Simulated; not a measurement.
Computed scan of one atom of the cell: TiPbO3 (tetragonal-perovskite type, space group P4mm)

Relaxed TiPbO₃ (tetragonal-perovskite type, space group P4mm):

```yaml
crystal:
  lattice:
    - [3.83878, 0.00000, 0.00000]
    - [0.00000, 3.83878, 0.00000]
    - [0.00000, 0.00000, 4.78233]
  atoms:
    - { symbol: Ti, position: [0.50000, 0.50000, 0.48112] }
    - { symbol: Pb, position: [0.00000, 0.00000, 0.04010] }
    - { symbol: O, position: [0.50000, 0.50000, 0.84495] }
    - { symbol: O, position: [0.50000, 0.00000, 0.36991] }
    - { symbol: O, position: [0.00000, 0.50000, 0.36991] }
```

In each cell atom 4 (O, nearest neighbour Ti at 1.992 Å; its periodic images, 3.8 Å or more away, move with it) moves by s·(0.000, -0.964, 0.267) (towards the nearest neighbour), the rest being held.

Level of theory: PBE (plane waves to 420 eV, PAW, scalar-relativistic). k mesh 7×7×6 (Γ-centred), Fermi-Dirac smearing 0.05 eV. The energy includes the smearing's −TS. Stress and pressure are positive under compression. F∥ is the force on the atom along that direction. F⊥ is the part of the force across the line. Spin-orbit coupling is left out, though Pb is heavy. TiPbO3 is run without spin polarisation. TiPbO3 was relaxed with its symmetry unable to fall. ΔE is measured from the undisplaced structure.

| s (Å) | ΔE (meV/cell) | F∥ (eV/Å) | |F⊥| (eV/Å) | P (GPa) |
|---|---|---|---|---|
| -0.200 | 214.0 | 2.243 | 0.578 | 2.34 |
| -0.160 | 134.7 | 1.731 | 0.392 | 1.49 |
| -0.120 | 74.9 | 1.264 | 0.250 | 0.83 |
| -0.080 | 33.1 | 0.830 | 0.142 | 0.36 |
| -0.040 | 8.3 | 0.413 | 0.061 | 0.08 |
| 0.000 | 0.0 | 0.000 | 0.000 | 0.00 |
| 0.040 | 8.5 | -0.428 | 0.048 | 0.12 |
| 0.080 | 34.6 | -0.888 | 0.087 | 0.45 |
| 0.120 | 80.3 | -1.403 | 0.122 | 1.01 |
| 0.160 | 148.0 | -1.997 | 0.157 | 1.81 |
| 0.200 | 241.4 | -2.697 | 0.193 | 2.85 |

Key numbers:

The energy at s = 0.200 Å is 241.4 meV/cell. The force along the line at s = -0.200 Å is 2.24 eV/Å. The force constant k = d²E/ds² at s = 0 (finite differences) comes out as 10.4 eV/Å². Symmetry of the curve: not even: the positive side lies higher at ±0.200 Å. Shape of the curve: a single well with its minimum at or next to zero displacement. Harmonic estimate at the end of the scan: ½ks² = 208.7 meV/cell against the computed 241.4 meV/cell, so the well is stiffer than harmonic there.

(A displaced cell: forces are minus the slopes of the energy, force constants its curvatures, and phonons follow from these.)
